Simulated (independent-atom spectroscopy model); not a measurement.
## Ba₃SiO₅: ion backscattering

Material: Ba₃SiO₅, density 5.665 g/cm³ (from a DFT-relaxed cell). Calculated for a thin film: kinematic factor at the mean atomic weight, Rutherford cross section in the laboratory frame with L'Ecuyer screening, area = atoms × cross section. Energy loss, isotope splitting and nuclear resonances are left out, resolution is ideal, and atoms about as light as the ion give no peak.

Conditions: 2 MeV ⁴He ions, scattering angle 170°.

```csv
energy (keV),assignment,relative intensity,kinematic factor,cross section (b/sr)
725,O,3.0,0.3625,0.0741
1131,Si,2.0,0.5657,0.247
1781,Ba,100.0,0.8907,4.08
```

Question: How do the shares of the listed intensity compare with the atomic fractions?

Answer: Ba: 95.2 % of the intensity, 33.3 % of the atoms; O: 2.9 % of the intensity, 55.6 % of the atoms; Si: 1.9 % of the intensity, 11.1 % of the atoms. The Rutherford cross section grows roughly as Z².
